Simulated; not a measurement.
BN (space group P6_3/mmc)

```xyz
4
Lattice="2.5121 0.0000 0.0000 -1.2561 2.1756 0.0000 0.0000 0.0000 8.4958" Properties=species:S:1:pos:R:3 pbc="T T T"
B      0.0000     1.4504     2.1239
B      1.2561     0.7252     6.3718
N      0.0000     1.4504     6.3718
N      1.2561     0.7252     2.1239
```

Equation-of-state scan: isotropic scaling of the cell above, V₀ being its volume. Symmetry pins the atoms to their sites.

Computed with PBE (plane waves to 420 eV, PAW, scalar-relativistic). k mesh 15×15×4 (Γ-centred), Fermi-Dirac smearing 0.05 eV. E stands for the smeared free energy. Compression counts positive. With the shape held, the modulus is that of even scaling; a crystal free to change shape is softer. This is layered hexagonal BN, and PBE without a dispersion correction barely binds the layers: their spacing (half of c) comes out far too wide, and the modulus of even scaling mostly reflects the stiff bonds within the layers. BN was relaxed with its symmetry unable to fall. The relaxation of BN began in Pnma and ended in this group. ΔE is measured from the relaxed starting cell.

```tsv
V (Å³/atom)	ΔE (meV/atom)
10.447	78.8
10.679	48.8
10.912	26.6
11.144	11.4
11.376	2.8
11.608	0.0
11.840	2.6
12.072	10.1
12.305	22.1
12.537	38.2
12.769	withheld
```

Task: Fit a third-order Birch-Murnaghan form (E₀, V₀, B₀, B₀′ free) to the given rows and predict ΔE at V = 12.769.

Result: Least squares on the 10 given rows: ΔE = E₀ + (9V₀B₀/16)·y²·[2 + (B₀′ − 4)y], y = (V₀/V)^(2/3) − 1, with V₀ = 11.609 Å³/atom, B₀ = 185.3 GPa (160.2 GPa = 1 eV/Å³; the term in eV is multiplied by 1000), B₀′ = 3.55, E₀ = 0.01 meV/atom; root-mean-square residual 0.04 meV/atom. At 12.769 the fit gives 58.0 meV/atom; the calculation gives 58.0 meV/atom, the same to the digits shown. For the pressure the fit gives -14.9 GPa against the computed -14.9 GPa.

(Under strain, the slope of the energy per volume gives the stress and its curvature an elastic modulus.)
